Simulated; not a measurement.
Consider the following.

TaTlP2O8:
```cif
data_O8P2TaTl
_chemical_formula_sum 'Ta1 Tl1 P2 O8'
_space_group_name_H-M_alt 'P 1'
_space_group_IT_number 1
_cell_length_a 5.19889
_cell_length_b 5.19889
_cell_length_c 8.04552
_cell_angle_alpha 90.000
_cell_angle_beta 90.000
_cell_angle_gamma 120.000
loop_
_space_group_symop_operation_xyz
  'x, y, z'
loop_
_atom_site_label
_atom_site_type_symbol
_atom_site_fract_x
_atom_site_fract_y
_atom_site_fract_z
_atom_site_occupancy
Ta1 Ta 0.00000 0.00000 0.00000 1
Tl1 Tl 0.00000 0.00000 0.50000 1
P1 P 0.33333 0.66667 0.21923 1
P2 P 0.66667 0.33333 0.78077 1
O1 O 0.82501 0.65002 0.85701 1
O2 O 0.34998 0.17499 0.85701 1
O3 O 0.82501 0.17499 0.85701 1
O4 O 0.65002 0.82501 0.14299 1
O5 O 0.17499 0.34998 0.14299 1
O6 O 0.17499 0.82501 0.14299 1
O7 O 0.33333 0.66667 0.40271 1
O8 O 0.66667 0.33333 0.59729 1
```

This is the r²SCAN+D4-relaxed structure.

Question: All from r²SCAN+D4 in a plane-wave PAW code, unless another level is named. Give the Bader charges.

Answer: Ta +3.18, Tl +0.89, P +3.90, O -1.53 to -1.47 e.

Space group P-3m1. The workflow started from a Materials Project entry (that database holds measured and hypothetical structures alike); the Crystallography Open Database copy checked does not list it. Whether it is the stable phase at ambient conditions was not checked. The r²SCAN+D4 relaxation kept the symmetry of its start; its stability against distortions is not shown here. The run is not spin-polarised. Spin–orbit coupling is left out wherever it is not named.

Potentials: the later of the program's two PAW sets.
